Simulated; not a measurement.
# Notes on PtPb

```
CELL_PARAMETERS angstrom
2.12524 3.68103 0.00000
-2.12524 3.68103 0.00000
0.00000 0.00000 5.62312
ATOMIC_POSITIONS crystal
Pt 0.00000 0.00000 0.00000
Pt 0.00000 0.00000 0.50000
Pb 0.33333 0.33333 0.25000
Pb 0.66667 0.66667 0.75000
```

Single point with r2SCAN, no spin polarisation. Cutoff 500 eV, PAW datasets, 9×9×6 Γ-centred k mesh, fermi-dirac filling (width 0.1 eV).

**At the Fermi level.** It is a metal, with about 1.9 states/eV a cell as the mean within 0.25 eV of the Fermi level, mostly Pb p (47 %) and Pt d (32 %).
**Formation energy.** -0.30 eV an atom against the elements' usual phases (free molecules for gases, crystals otherwise, with no correction for O₂ or N₂), so it is bound against them; other compounds may still compete. Relaxing would lower it.
**Stress.** The pressure is 1.2 GPa (compression positive), so with the atoms held at these fractions the cell would first expand. The principal stresses -1.4, 2.6, 2.6 GPa differ, so its shape would change too.
**Charges.** Bader charges in e: Pt -0.68, Pb +0.68. In the mean Pb gives up most and Pt takes most, against the order of Pauling's electronegativities.

Origin: a known structure type with other elements, at an estimated volume, so it need not be a known compound.

Cost: the run behind this (4 atoms in its input) needed 45 s of wall time on one thread (processor not recorded). The program was a development build.
